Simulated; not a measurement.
Rb₂PtF₆:
Space group P-3m1 (No. 164); a = b = 5.7860 Å, c = 4.5838 Å, α = β = 90.00°, γ = 120.00°

```json
[
 {"atom": "Rb", "site": "2d", "symmetry": "3m.", "x": "0.6667", "y": "0.3333", "z": "0.2875"},
 {"atom": "Pt", "site": "1a", "symmetry": "-3m.", "x": "0.0000", "y": "0.0000", "z": "0.0000"},
 {"atom": "F", "site": "6i", "symmetry": ".m.", "x": "0.1624", "y": "0.3249", "z": "0.2262"}
]
```

Relaxed at zero pressure with plane-wave PAW LDA.

**Question.** The volume is lowered by 6 % and shape and atoms relax at that volume. What pressure results, and how do the axes share the change?

**Answer.** 3.0 GPa; a -1.8 %, b -1.8 %, c -2.5 %; the energy rises by 8 meV/atom.

**Question.** The gap sampled on the k-mesh is 2.68 eV before. And after?

**Answer.** 2.70 eV.

**Question.** Give the new structure.

**Answer.** 
Space group P-3m1 (No. 164); a = b = 5.682 Å, c = 4.468 Å, α = β = 90.00°, γ = 120.00°

| atom | site | symmetry | x | y | z |
|---|---|---|---|---|---|
| Rb | 2d | 3m. | 0.6667 | 0.3333 | 0.2834 |
| Pt | 1a | -3m. | 0.0000 | 0.0000 | 0.0000 |
| F | 6i | .m. | 0.1649 | 0.3298 | 0.2315 |

The phase is kept; no other phase was compared at this pressure.

The first step of the workflow began from a Materials Project structure, measured or hypothetical; the Crystallography Open Database copy checked does not list it. Whether it is the stable phase at ambient conditions was not checked. The LDA relaxation kept the symmetry of its start; phonons on a q-mesh show no instability. The run is not spin-polarised. Spin–orbit coupling is left out wherever it is not named.

Potentials: the later of the program's two PAW sets.
